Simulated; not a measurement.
Sb2Os:
```yaml
crystal:
  lattice:
    - [6.01445, 0.00000, 0.00000]
    - [0.00000, 6.76398, 0.00000]
    - [0.00000, 0.00000, 3.25412]
  atoms:
    - { symbol: Sb, position: [0.31839, 0.85792, 0.50000] }
    - { symbol: Sb, position: [0.68161, 0.14208, 0.50000] }
    - { symbol: Sb, position: [0.81839, 0.64208, 0.00000] }
    - { symbol: Sb, position: [0.18161, 0.35792, 0.00000] }
    - { symbol: Os, position: [0.50000, 0.50000, 0.50000] }
    - { symbol: Os, position: [0.00000, 0.00000, 0.00000] }
```

Relaxed with PBE. Special points in fractions of this cell's reciprocal vectors: Γ (0.000, 0.000, 0.000); X (0.500, 0.000, 0.000); S (0.500, 0.500, 0.000); Y (0.000, 0.500, 0.000); Z (0.000, 0.000, 0.500); U (0.500, 0.000, 0.500); R (0.500, 0.500, 0.500); T (0.000, 0.500, 0.500).

Q: List the band energies nearest the valence-band maximum at these points for PBE (plane waves, PAW).

A: In eV from the valence-band maximum; about four levels below and three above (degenerate sets whole), none deeper than 8.9 eV; points with the same levels are listed once.

| k | below | above |
|---|---|---|
| Γ | -1.09 -0.47 -0.43 -0.39 | 2.07 2.35 3.34 |
| X | -0.73 -0.73 -0.56 -0.56 | 2.90 2.90 4.01 4.01 |
| S | -0.93 -0.93 -0.44 -0.44 | 1.60 1.60 4.07 4.07 |
| Y | -0.60 -0.60 -0.38 -0.38 | 2.45 2.45 3.02 3.02 |
| Z | -1.30 -1.30 -0.56 -0.56 | 1.03 1.03 1.97 1.97 |
| U | -1.57 -1.57 -0.77 -0.77 | 1.31 1.31 2.44 2.44 |
| R | -1.49 -1.49 0.00 0.00 | 1.04 1.04 2.35 2.35 |
| T | -1.61 -1.61 -0.41 -0.41 | 1.02 1.02 1.36 1.36 |

Space group Pnnm. The first step of the workflow began from a Materials Project structure, measured or hypothetical; the Crystallography Open Database files this formula in space group No. 58, but the cells were not matched. Its standing as an ambient phase is unchecked. Symmetry was held in the PBE relaxation; whether a distortion lowers the energy is not shown. No spin polarisation was allowed. Spin–orbit coupling is left out wherever it is not named.

Potentials: the later of the program's two PAW sets.
